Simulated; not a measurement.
Ta2NO2:
```xyz
5
Lattice="3.1178 0.0000 0.0000 -1.5589 2.7001 0.0000 0.0000 0.0000 35.0000" Properties=species:S:1:pos:R:3 pbc="T T F"
O      0.0000     1.8000    15.2505
Ta     1.5589     0.9000    16.3176
N      0.0000     0.0000    17.5000
Ta     0.0000     1.8000    18.6824
O      1.5589     0.9000    19.7495
```
The layer is periodic in x and y and isolated along z.

In-plane strain on the r²SCAN+D4-relaxed layer, atoms relaxed; DFT-r²SCAN+D4 with PAW potentials. Strained cells keep their symmetry and size, so buckling under compression is not allowed; words on stability below refer to the unstrained layer.

```tsv
strain x / y (%)	ΔE (meV/atom)	tension xx (N/m)	tension yy (N/m)	thickness (Å)	work function (eV)
-4 / -4	___	___	___	___	___
-2 / -2	16.5	-8.15	-8.15	4.60	5.33
-1 / 0	___	___	___	___	___
0 / 0	0.0	0.00	0.00	4.50	5.26
1 / 0	1.4	2.69	1.04	4.48	5.24
2 / 2	15.5	7.09	7.09	4.41	5.19
4 / 4	59.6	13.06	13.06	4.32	5.10
```

Q: Some entries are withheld; supply them.

A: 
- -1 / 0, ΔE (meV/atom): 1.5
- -1 / 0, tension xx (N/m): -2.79
- -1 / 0, tension yy (N/m): -1.09
- -1 / 0, thickness (Å): 4.52
- -1 / 0, work function (eV): 5.28
- -4 / -4, ΔE (meV/atom): 68.2
- -4 / -4, tension xx (N/m): -17.43
- -4 / -4, tension yy (N/m): -17.43
- -4 / -4, thickness (Å): 4.70
- -4 / -4, work function (eV): 5.43

Space group P-3m1 (M2XT2 MXene (fcc sites)-type). The layer was typed in or built on a layer type; whether it exists free-standing was not checked. The cell was relaxed with r²SCAN+D4 under the symmetry of its start; whether a distortion lowers the energy is not shown. The workflow began spin-polarised and lost its moments. Spin–orbit coupling is left out wherever it is not named.

Potentials: the later of the program's two PAW sets.
